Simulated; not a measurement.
Relaxed polymorphs of TiO2. Level of theory: PBEsol (plane waves to 420 eV, PAW, scalar-relativistic). One row is withheld; estimate it from its structure type, its coordination and the trend of the others.

```
structure                                                                                    coordination  E − E(first row) (eV/atom)  V (Å³/atom)  gap (eV, no SOC)
---------------------------------------------------------------  ----------------------------------------  --------------------------  -----------  ----------------
I4₁/amd, tI12, anatase type                                                                     O 3, Ti 6                       0.000        11.31              2.11
C2/m, mS24                                                                                              –                       0.001        11.81              2.81
P2₁/c, mP12, AFLOW prototype A2B_mP12_14_2e_e (C43, as in ZrO2)                                         –                       0.025         9.54              2.25
Pbcn, oP12                                                                                              –                       0.014        10.14              2.66
P4₂/mnm, tP6, rutile type                                        Ti 6 (octahedral), O 3 (trigonal planar)                  (withheld)   (withheld)        (withheld)
Pbca, oP24                                                                                              –                       0.007        10.64              2.34
Pnma, oP12                                                                                              –                       0.058         9.60              2.48
P2₁/m, mP6                                                                                              –                       0.051         9.61              2.46
```

**Question.** What belongs in the gaps?

**Answer.** 
- P4₂/mnm, tP6, rutile type, E − E(first row) (eV/atom): 0.021
- P4₂/mnm, tP6, rutile type, V (Å³/atom): 10.33
- P4₂/mnm, tP6, rutile type, gap (eV, no SOC): 1.87

The withheld cell: P4₂/mnm (No. 136), tP6, rutile type; a = 4.5911 Å, b = 4.5911 Å, c = 2.9390 Å, α = 90.00°, β = 90.00°, γ = 90.00°; Ti 2a (0.000, 0.000, 0.000); O 4g (0.196, 0.196, 0.500). Coordination numbers (neighbours up to the widest gap in distance over summed covalent radii, below 1.35; n+m marks a second, longer set; metal–metal contacts left out).

1 run with a doubtful electronic state, a coarser numerical grid, an end not at rest or a source that can't be used is left out. 1 generated cell of layers, chains or molecules, poorly bound without dispersion, is left out. Each run could gain symmetry but not lose that of its start, so entries can be saddle points. From databases, or of a type measured for this composition: I4₁/amd, tI12, anatase type; C2/m, mS24; Pbcn, oP12; P4₂/mnm, tP6, rutile type; Pbca, oP24 (brookite type); P2₁/c, mP12 (baddeleyite type, known at high pressure); the others are generated cells (placed on structure types, drawn at random, substituted or restacked) that were not matched to a known phase here. Energies are at zero temperature and pressure, without zero-point motion. PBEsol puts anatase below rutile here, while in experiment rutile is the stable phase of the bulk at ambient conditions. The runs use different k-meshes, so differences are rounded accordingly. No spin polarisation in the result. Gaps of cells over 8 atoms come from the SCF mesh and high-symmetry points alone.
